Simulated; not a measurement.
In r²SCAN (plane waves, PAW), YPd3 in the Cu3Au type structure (Pm-3m) relaxes to a = 4.095 Å. Pd has 12 nearest neighbours from 2.90 Å (cuboctahedral). Its formation energy from the elements is -87 kJ/mol of atoms, with no fitted shifts.

Electronic character: metallic (no gap).

The first step of the workflow began from a Materials Project structure, measured or hypothetical; the Crystallography Open Database files this formula in space group No. 221, but the cells were not matched. Whether it is the stable phase at ambient conditions was not checked. The r²SCAN relaxation kept the symmetry of its start; whether a distortion lowers the energy is not shown. The run is not spin-polarised. The references are the lowest solids computed at this level, not always the standard phases. Spin–orbit coupling is left out wherever it is not named.

Potentials: the later of the program's two PAW sets.
